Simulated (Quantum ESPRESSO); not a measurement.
pw.x input (Quantum ESPRESSO 7.5; LDA, PseudoDojo standard norm-conserving files, scalar-relativistic):

```
&CONTROL
  calculation = 'scf'
  pseudo_dir = './pseudo'
  outdir = './out'
  tprnfor = .true.
  tstress = .true.
/
&SYSTEM
  ibrav = 0
  nat = 10
  ntyp = 3
  ecutwfc = 84.0
  ecutrho = 336.0
  occupations = 'smearing'
  smearing = 'fd'
  degauss = 0.002
  nbnd = 38
/
&ELECTRONS
  conv_thr = 1e-09
/
ATOMIC_SPECIES
N 14.0070 N.upf
O 15.9990 O.upf
Rb 85.4678 Rb.upf
CELL_PARAMETERS angstrom
  5.310130000000   0.000000000000   0.000000000000
  0.000000000000   5.771360000000   0.000000000000
  0.000000000000   0.000000000000   4.890230000000
ATOMIC_POSITIONS crystal
N   0.000000000000   0.000000000000   0.009720000000
N   0.500000000000   0.500000000000   0.990280000000
O   0.000000000000   0.189240000000   0.881130000000
O   0.000000000000   0.810760000000   0.881130000000
O   0.500000000000   0.310760000000   0.118870000000
O   0.500000000000   0.689240000000   0.118870000000
O   0.500000000000   0.500000000000   0.731710000000
O   0.000000000000   0.000000000000   0.268290000000
Rb   0.500000000000   0.000000000000   0.598790000000
Rb   0.000000000000   0.500000000000   0.401210000000
K_POINTS automatic
6 6 6 0 0 0
```

End of the output:

```

[...]
     the Fermi energy is     5.4593 ev
!    total energy              =    -347.74489664 Ry
     estimated scf accuracy    <          1.4E-10 Ry
     smearing contrib. (-TS)   =      -0.00000000 Ry
     internal energy E=F+TS    =    -347.74489664 Ry
     The total energy is F=E-TS. E is the sum of the following terms:
     one-electron contribution =    -151.39666445 Ry
     hartree contribution      =     105.17770000 Ry
     xc contribution           =     -89.15833647 Ry
     ewald contribution        =    -212.36759572 Ry
     convergence has been achieved in  12 iterations
     Forces acting on atoms (cartesian axes, Ry/au):
     atom    1 type  1   force =     0.00000000    0.00000000   -0.00084680
     atom    2 type  1   force =     0.00000000    0.00000000    0.00084680
     atom    3 type  2   force =     0.00000000   -0.01990444    0.01223833
     atom    4 type  2   force =     0.00000000    0.01990444    0.01223833
     atom    5 type  2   force =     0.00000000    0.01990444   -0.01223833
     atom    6 type  2   force =     0.00000000   -0.01990444   -0.01223833
     atom    7 type  2   force =     0.00000000    0.00000000    0.02279422
     atom    8 type  2   force =     0.00000000    0.00000000   -0.02279422
     atom    9 type  3   force =     0.00000000    0.00000000    0.00030745
     atom   10 type  3   force =     0.00000000    0.00000000   -0.00030745
     Total force =     0.056786     Total SCF correction =     0.000035
     Computing stress (Cartesian axis) and pressure
          total   stress  (Ry/bohr**3)                   (kbar)     P=      -39.71
  -0.00014685   0.00000000   0.00000000          -21.60        0.00        0.00
   0.00000000  -0.00033428   0.00000000            0.00      -49.17        0.00
   0.00000000   0.00000000  -0.00032867            0.00        0.00      -48.35
```
In a gapped system the printed Fermi energy is only some level inside the gap.

Geometry of the Materials Project entry, not relaxed at this level.
